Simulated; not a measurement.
Ti$_{2}$N (anti-rutile, P4_2/mnm) under volume change, DFT-PBEsol with PAW potentials, shape and atoms relaxed at each volume.

```csv
V (Å³/atom),E − E(relaxed) (meV/atom),P (GPa)
10.947,78.5,25.23
11.308,___,___
11.669,___,___
12.030,0.0,0.00
12.390,7.0,-6.07
12.751,26.7,-11.23
13.112,57.0,-15.61
```

Problem. What belongs in the gaps?

Solution. 
- 11.669, E − E(relaxed) (meV/atom): 7.8
- 11.669, P (GPa): 7.12
- 11.308, E − E(relaxed) (meV/atom): 33.0
- 11.308, P (GPa): 15.46

Problem. What does a third-order Birch–Murnaghan fit give for V₀, B₀ and B′?

Solution. V₀ = 12.03 Å³/atom, B₀ = 218 GPa, B′ = 4.3.

The first step of the workflow began from a Materials Project structure, measured or hypothetical; the Crystallography Open Database files this formula in space group No. 136, but the cells were not matched. Whether it is the stable phase at ambient conditions was not checked. The cell was relaxed with PBEsol under the symmetry of its start; of distortions, only those at the zone centre were tested. The run is not spin-polarised.

Potentials: the later of the program's two PAW sets.
